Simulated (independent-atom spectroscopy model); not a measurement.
k-ratios are calculated against notional pure-element standards by Monte Carlo with 8000 tracks; absorption is included, secondary fluorescence is not, and H to Be give no line.

Question: At 20 keV and take-off angle 40° a compound of density 6.112 g/cm³ gives the k-ratios Sr Lα 0.116, Zn Kα 0.796. It holds only these elements. What is its simplest formula?

Answer: The composition follows by iterating the matrix correction: SrZn₅, with mass fractions Sr 21.1 %, Zn 78.9 %. The matrix corrections, mass fraction over k-ratio, are Sr 1.82, Zn 0.99; the escaping fractions of the generated X-rays are Sr 0.41, Zn 0.98.

Run: 0.77 s of CPU time on 1 thread of Intel(R) Xeon(R) Processor @ 2.60GHz (shared host), peak memory 0.87 GiB. The time includes the standards where they had not yet been cached.
